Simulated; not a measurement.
hypothetical Pt (diamond)

```yaml
crystal:
  lattice:
    - [0.00000, 2.88780, 2.88780]
    - [2.88780, 0.00000, 2.88780]
    - [2.88780, 2.88780, 0.00000]
  atoms:
    - { symbol: Pt, position: [0.25000, 0.25000, 0.25000] }
    - { symbol: Pt, position: [0.00000, 0.00000, 0.00000] }
```

The relaxed cell is deformed in two ways at once: its volume V is scaled, and at that volume it is stretched along z (the c axis of the conventional cell) so that c/a changes. Fractional atomic positions are held.

All values below come from PBE (plane waves to 420 eV, PAW, scalar-relativistic). k mesh 14×14×14 (Γ-centred), Fermi-Dirac smearing 0.05 eV. Stress and pressure are positive under compression. With partly filled bands, the response to shear is sensitive to the k mesh, so small differences along c/a are uncertain. Pt is run without spin polarisation. Pt was placed on the diamond prototype; in this space group it isn't among the measured cells at hand, so it is a hypothetical phase, unless it forms under other conditions; the measured ambient cells at hand have space group No. 225. Pt was relaxed with its symmetry unable to fall. Spin-orbit coupling is left out, though Pt is heavy.

```
σxx (GPa)             V/V₀ = 0.960  V/V₀ = 0.973  V/V₀ = 0.987  V/V₀ = 1.000  V/V₀ = 1.013  V/V₀ = 1.027  V/V₀ = 1.040
--------------------  ------------  ------------  ------------  ------------  ------------  ------------  ------------
(c/a)/(c/a)₀ = 0.880             ?           3.8           1.9           0.2          -1.3          -2.8             ?
(c/a)/(c/a)₀ = 0.920           6.0             ?           2.2           0.5          -1.0          -2.4          -3.7
(c/a)/(c/a)₀ = 0.960             ?             ?           2.1           0.4          -1.1          -2.5          -3.7
(c/a)/(c/a)₀ = 1.000           5.2           3.3           1.6           0.0          -1.5          -2.8             ?
(c/a)/(c/a)₀ = 1.040           4.4           2.5           0.8          -0.7          -2.1          -3.4          -4.6
(c/a)/(c/a)₀ = 1.080           3.4           1.6           0.0          -1.5          -2.8             ?          -5.2
(c/a)/(c/a)₀ = 1.120           2.4           0.7          -0.9          -2.3          -3.6          -4.8             ?
```

Fill in the missing entries.


- (c/a)/(c/a)₀ = 0.880, V/V₀ = 0.960: 5.8
- (c/a)/(c/a)₀ = 0.880, V/V₀ = 1.040: -4.1
- (c/a)/(c/a)₀ = 0.920, V/V₀ = 0.973: 4.0
- (c/a)/(c/a)₀ = 0.960, V/V₀ = 0.960: 5.8
- (c/a)/(c/a)₀ = 0.960, V/V₀ = 0.973: 3.9
- (c/a)/(c/a)₀ = 1.000, V/V₀ = 1.040: -4.0
- (c/a)/(c/a)₀ = 1.080, V/V₀ = 1.027: -4.1
- (c/a)/(c/a)₀ = 1.120, V/V₀ = 1.040: -5.9

(A scan under strain: stresses follow from slopes of the energy per volume, elastic moduli from its curvatures.)
